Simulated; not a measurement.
WSe2:
```cif
data_Se4W2
_chemical_formula_sum 'W2 Se4'
_space_group_name_H-M_alt 'P 1'
_space_group_IT_number 1
_cell_length_a 3.27906
_cell_length_b 3.27906
_cell_length_c 12.78635
_cell_angle_alpha 90.000
_cell_angle_beta 90.000
_cell_angle_gamma 120.000
loop_
_space_group_symop_operation_xyz
  'x, y, z'
loop_
_atom_site_label
_atom_site_type_symbol
_atom_site_fract_x
_atom_site_fract_y
_atom_site_fract_z
_atom_site_occupancy
W1 W 0.66667 0.33333 0.25000 1
W2 W 0.33333 0.66667 0.75000 1
Se1 Se 0.33333 0.66667 0.38172 1
Se2 Se 0.66667 0.33333 0.61828 1
Se3 Se 0.66667 0.33333 0.88172 1
Se4 Se 0.33333 0.66667 0.11828 1
```

This is the PBE+D3(BJ)-relaxed structure.

All from DFT-PBE+D3(BJ) with PAW potentials, unless another level is named. Give the static dielectric constant ε0 (ions relaxed, cell fixed).

15.8 (xx = yy), 8.24 (zz).

Give the Bader charges.

W +1.07, Se -0.54 e.

Give the electronic dielectric constant ε∞ (DFPT).

15.5 (xx = yy), 8.16 (zz).

Predict the Born charges (a third of the trace).

W -1.11, Se +0.55 e.

Space group P6_3/mmc. Symmetry was held in the PBE+D3(BJ) relaxation; phonons on a q-mesh show no instability. No spin polarisation was allowed. Scalar-relativistic: spin–orbit coupling is off unless named, which matters more the heavier the elements.

Potentials: the later of the program's two PAW sets.
